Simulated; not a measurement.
GaP (zinc blende, space group No. 216) at seven volumes, plane-wave PAW HSE06, scaled uniformly. One row is withheld.

```csv
V (Å³/atom),P (GPa)
18.568,10.15
19.181,6.22
19.793,?
20.405,0.01
21.017,-2.43
21.629,-4.50
22.241,-6.26
```

**Question.** Fit the shown pressures and predict the withheld one.

**Answer.** Third-order Birch–Murnaghan: P = (3/2)B₀(x^(7/2) − x^(5/2))[1 + (3/4)(B′ − 4)(x − 1)] with x = (V₀/V)^(2/3). Least squares on the six rows gives V₀ = 20.407 Å³/atom, B₀ = 87.65 GPa, B′ = 4.32. At V = 19.793, x = 1.0206 and P = 2.86 GPa. The run itself gave 2.86 GPa.

Space group F-43m (zinc blende). The HSE06 relaxation kept the symmetry of its start. Spin–orbit coupling is left out wherever it is not named.

Potentials: the earlier of the program's two PAW sets. The files were generated under PBE; for other functionals the program regenerates the frozen cores, and for LDA and PBEsol the local potential too.
